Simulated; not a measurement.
The relaxed structure here is a generated cell of FeSi: the first start was made by a random draw of sites in a space group, and the end was not matched to a known phase here, so it may be hypothetical.

A relaxed structure of FeSi. Space group P-6m2 (No. 187). These are PBEsol (plane waves to 420 eV, PAW, scalar-relativistic) values and carry that method's errors.

```xyz
4
Lattice="4.0847 0.0000 0.0000 -2.0423 3.5374 0.0000 0.0000 0.0000 4.2736" Properties=species:S:1:pos:R:3 pbc="T T T"
Fe     0.0000     0.0000     2.1368
Fe     0.0000     2.3583     2.1368
Si     0.0000     2.3583     0.0000
Si     2.0423     1.1791     2.1368
```

```yaml
volume_per_atom: 15.44 Å³
band_gap: no gap (metallic)
Density of states at the Fermi level: about 0.77 states/eV/atom (0.05 eV Fermi–Dirac broadening, 13×13×11 k-mesh)
magnetic_moment: net 0.91 μB/atom, ferromagnetic
shortest_distances: Fe–Si 2.14 Å; Fe–Fe 2.36 Å; Si–Si 3.18 Å
k-mesh: 13×13×11
```

Spin state reached: ferromagnetic (net 0.91 μB/atom), from parallel starting moments; other spin orders were not run from this start.

The run could not lose the symmetry of its start: the end is stationary, and may be a saddle point rather than a minimum.

All atoms sit on sites fixed by symmetry, so only the cell could relax.
